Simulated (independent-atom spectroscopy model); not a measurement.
# Ba₂SrIrO₆: ion backscattering

Material: Ba₂SrIrO₆, density 6.91 g/cm³ (from a cell in the Crystallography Open Database). Simulated ion backscattering from a thin film (Rutherford cross sections with L'Ecuyer screening, mean atomic weights, no energy loss or resonances); ideal resolution, and atoms about as light as the ion give no peak.

Conditions: 2 MeV ⁴He ions, scattering angle 170°.

```
energy (keV)  assignment  relative intensity  kinematic factor  cross section (b/sr)
         725           O                 5.5            0.3625                0.0741
        1668          Sr                23.1            0.8340                  1.88
        1781          Ba               100.0            0.8907                  4.08
        1841          Ir                94.1            0.9207                  7.67
```

Task: How do the shares of the listed intensity compare with the atomic fractions?

Result: Ba: 44.9 % of the intensity, 20.0 % of the atoms; Ir: 42.3 % of the intensity, 10.0 % of the atoms; Sr: 10.4 % of the intensity, 10.0 % of the atoms; O: 2.4 % of the intensity, 60.0 % of the atoms. The Rutherford cross section grows roughly as Z².
